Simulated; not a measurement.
SiW$_{3}$:
```
CELL_PARAMETERS angstrom
      0.00000     3.10375     3.10375
      3.10375     0.00000     3.10375
      3.10375     3.10375     0.00000
ATOMIC_POSITIONS crystal
  Si 0.00000 0.00000 0.00000
  W  0.50000 0.50000 0.50000
  W  0.25000 0.25000 0.25000
  W  0.75000 0.75000 0.75000
```

Relaxed with r²SCAN. Special points in fractions of this cell's reciprocal vectors: Γ (0.000, 0.000, 0.000); X (0.500, 0.000, 0.500); U (0.625, 0.250, 0.625); K (0.375, 0.375, 0.750); L (0.500, 0.500, 0.500); W (0.500, 0.250, 0.750).

List the band energies nearest the Fermi level at these points for r²SCAN in a plane-wave PAW code.

In eV from the Fermi level; about four levels below and three above (degenerate sets whole), none deeper than 8.9 eV; points with the same levels are listed once.

```json
[
 {"k": "Γ", "below": "-5.21 -5.21 -5.21 -2.44 -2.44 -2.44", "above": "0.28 1.77 1.77 1.77"},
 {"k": "X", "below": "-3.14 -3.14 -2.79 -1.07", "above": "0.08 0.08 1.44"},
 {"k": "U", "below": "-1.97 -0.79 -0.79 -0.01", "above": "0.84 1.14 2.48"},
 {"k": "L", "below": "-2.04 -2.04 -1.49 -0.77 -0.77", "above": "2.13 2.13 2.56"},
 {"k": "W", "below": "-2.84 -2.84 -1.57 -1.57 -0.72", "above": "0.33 1.32 1.51"}
]
```

Space group Fm-3m. The cell is a constructed one: a structure type filled with these elements; neither database checked (COD, Materials Project) lists it. Its standing as an ambient phase is unchecked. Symmetry was held in the r²SCAN relaxation; its stability against distortions is not shown here. The Fermi level is from an 11×11×11 k-mesh with 0.05 eV Gaussian smearing and is not converged to the digits listed: it lies at 20.39 eV on the code's internal scale, against 20.31 eV on the 17×17×17 mesh of the density of states. All levels can shift together by that much, and the one just below the Fermi level at U may lie above it. No spin polarisation was allowed. Spin–orbit coupling is left out wherever it is not named.

Potentials: the earlier of the program's two PAW sets.
